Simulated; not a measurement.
CaC₂ in space group C2/m (No. 12; Ca on 4i, C on 4i, C on 4i) at seven volumes, PBE in a plane-wave PAW code, shape and atoms relaxed at each. One row is withheld.

| V (Å³/atom) | P (GPa) | gap on the k-mesh (eV) |
|---|---|---|
| 14.870 | ? | ? |
| 15.361 | 3.82 | 2.11 |
| 15.851 | 1.76 | 2.21 |
| 16.341 | -0.01 | 2.30 |
| 16.831 | -1.50 | 2.39 |
| 17.321 | -2.79 | 2.47 |
| 17.812 | -3.90 | 2.53 |

Fit the shown pressures and predict the withheld one.

P = (3/2)B₀(x^(7/2) − x^(5/2))[1 + (3/4)(B′ − 4)(x − 1)] with x = (V₀/V)^(2/3). Least squares on the six rows gives V₀ = 16.341 Å³/atom, B₀ = 54.2 GPa, B′ = 4.23. At V = 14.870, x = 1.0649 and P = 6.24 GPa. The run itself gave 6.23 GPa.

Do the same for the gap.

A parabola in y = ln(V/V₀) gives E_g = 2.30 + (3.0)y + (-3)y² eV; at y = -0.0943 that is 1.99 eV. The run gave 2.00 eV.

The workflow started from a Materials Project entry (that database holds measured and hypothetical structures alike); the Crystallography Open Database copy checked does not list it. COD files the formula under space group No. 2, so this cell is another polymorph or a model. Its standing as an ambient phase is unchecked. Symmetry was held in the PBE relaxation; whether a distortion lowers the energy is not shown.

Potentials: the later of the program's two PAW sets.
